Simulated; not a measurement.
CsAu, in the lowest of the structures calculated here: Pm-3m (No. 221), cP2, CsCl type; a = b = c = 4.372 Å, α = β = γ = 90.00°; Au 1a (0.000, 0.000, 0.000); Cs 1b (0.500, 0.500, 0.500). The numbers are results of PBE (plane waves to 420 eV, PAW, scalar-relativistic), not measurements. Element references, the lowest calculated here: Cs (Im-3m), Au (Fm-3m).

### Question
Predict the formation energy of this Pm-3m form of CsAu from the elements from PBE.

### Answer
-0.32 eV/atom.

Static energies, no anion corrections, no zero-point energy. Values are rounded to 0.01 eV/atom. Spin-orbit coupling is missing from these energies, which matters for elements this heavy. The compounds carry no spin polarisation.
